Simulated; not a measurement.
BaMoO3:
```
CELL_PARAMETERS angstrom
      4.05977     0.00000     0.00000
      0.00000     4.05977     0.00000
      0.00000     0.00000     4.05977
ATOMIC_POSITIONS crystal
  Ba 0.50000 0.50000 0.50000
  Mo 0.00000 0.00000 0.00000
  O  0.00000 0.50000 0.00000
  O  0.50000 0.00000 0.00000
  O  0.00000 0.00000 0.50000
```

Relaxed with PBE. Special points in fractions of this cell's reciprocal vectors: Γ (0.000, 0.000, 0.000); X (0.000, 0.500, 0.000); M (0.500, 0.500, 0.000); R (0.500, 0.500, 0.500).

Task: List the band energies nearest the Fermi level at these points for PBE with spin–orbit coupling in a plane-wave PAW code.

Result: In eV from the Fermi level; about four levels below and three above (degenerate sets whole), none deeper than 8.9 eV; points with the same levels are listed once.

```
k                                below                above
-  -----------------------------------  -------------------
Γ  -1.89 -1.89 -1.89 -1.89 -1.76 -1.76  1.50 1.50 1.50 1.50
X              -3.91 -3.91 -1.69 -1.69  0.53 0.53 0.62 0.62
M              -4.00 -4.00 -3.26 -3.26  0.57 0.57 0.65 0.65
R              -3.21 -3.21 -3.21 -3.21  1.57 1.57 1.57 1.57
```

Space group Pm-3m (cubic perovskite). The first step of the workflow began from a Materials Project structure, measured or hypothetical; the Crystallography Open Database copy checked does not list it. Whether it is the stable phase at ambient conditions was not checked. The cell was relaxed with PBE under the symmetry of its start; of distortions, only those at the zone centre were tested. No spin polarisation was allowed. No Hubbard U is applied.

Potentials: the later of the program's two PAW sets.
